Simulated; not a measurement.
# Notes on Be2Ag

```
CELL_PARAMETERS angstrom
-0.01200 3.23670 3.27015
3.16585 0.00521 3.25294
3.13117 3.18481 0.03989
ATOMIC_POSITIONS crystal
Ag 0.98216 0.03471 0.97406
Ag 0.25290 0.28592 0.18944
Be 0.62590 0.61763 0.63719
Be 0.10817 0.65134 0.60802
Be 0.63776 0.61016 0.11966
Be 0.64116 0.12442 0.60500
```

Single point with r2SCAN, no spin polarisation. Cutoff 500 eV, PAW datasets, 5×5×5 (shifted by 0.5, 0.5, 0 steps) k mesh, gaussian filling (width 0.0281 eV).

**Formation energy.** 0.08 eV an atom against the elements' usual phases (free molecules for gases, crystals otherwise, with no correction for O₂ or N₂), so at this geometry it isn't bound against them. Relaxing would lower it.
**Charges.** Bader charges in e: Be -0.14 to +1.25, Ag -0.88 to -0.84. In the mean Be gives up most and Ag takes most. There is one density maximum away from the nuclei.
**Forces.** The largest is on Ag2: 1.10 eV/Å, components (0.57, 0.69, -0.63). It makes 146° with the line to a nearest neighbour, Be3 at 2.44 Å, pointing away from it.
**At the Fermi level.** It is a metal, with about 0.76 states/eV a cell as the mean within 0.25 eV of the Fermi level.
**Stress.** The pressure is 0.6 GPa (compression positive), so with the atoms held at these fractions the cell would first expand; the forces are large, so a full relaxation may end otherwise. The principal stresses -1.6, 1.4, 2.1 GPa differ, so its shape would change too.

Origin: a known structure type with other elements, at an estimated volume, so it need not be a known compound. Caveats: the k mesh is coarse if the cell is a metal.

Time and hardware: the run behind this (6 atoms in its input) took 3.3 min of wall time on one thread (processor not recorded). The program was a development build.
